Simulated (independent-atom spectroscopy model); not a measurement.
**X-ray reflectivity of In₂O₃ / InSb / Si**

Calculated: specular X-ray reflectivity by Parratt recursion with Névot-Croce roughness and Henke factors; no beam divergence or background; θ is the grazing angle of incidence, not 2θ. Photon energy 6930.3 eV; layers from the top.

```
layer  density (g/cm³)  thickness (nm)  roughness of its top (nm)
In₂O₃             6.54            5.35                       0.91
 InSb             5.47            37.8                       0.33
   Si             2.33       substrate                        0.8
```

(θ (°), log₁₀ R): (0.080, -0.02), (0.110, -0.03), (0.140, -0.04), (0.170, -0.05), (0.200, -0.06), (0.230, -0.07), (0.260, -0.09), (0.290, -0.11), (0.320, -0.16), (0.350, -0.25), (0.380, -0.46), (0.410, -0.65), (0.440, -0.88), (0.470, -0.94), (0.500, -1.20), (0.530, -1.29), (0.560, -1.33), (0.590, -1.63), (0.620, -1.72), (0.650, -1.70), (0.680, -1.96), (0.710, -2.22), (0.740, -2.12), (0.770, -2.26), (0.800, -2.69), (0.830, -2.71), (0.860, -2.62), (0.890, -2.96), (0.920, -3.46), (0.950, -3.14), (0.980, -3.20), (1.010, -3.86), (1.040, -3.76), (1.070, -3.43), (1.100, -3.71), (1.130, -4.23), (1.160, -3.66), (1.190, -3.57), (1.220, -3.94), (1.250, -4.04), (1.280, -3.68), (1.310, -3.70), (1.340, -4.05), (1.370, -4.08), (1.400, -3.83), (1.430, -3.89), (1.460, -4.25), (1.490, -4.31), (1.520, -4.09), (1.550, -4.18), (1.580, -4.57), (1.610, -4.71), (1.640, -4.49), (1.670, -4.57), (1.700, -5.03), (1.730, -5.38), (1.760, -5.08), (1.790, -5.12), (1.820, -5.62), (1.850, -7.10)

The reflectivity stays below one half from 0.38° on. Away from its ends the grid shows 11 minima deeper than 0.02 in log₁₀ R, and log₁₀ R is -7.1 at 1.85°. Above the critical angle this step would barely resolve the fastest fringes.
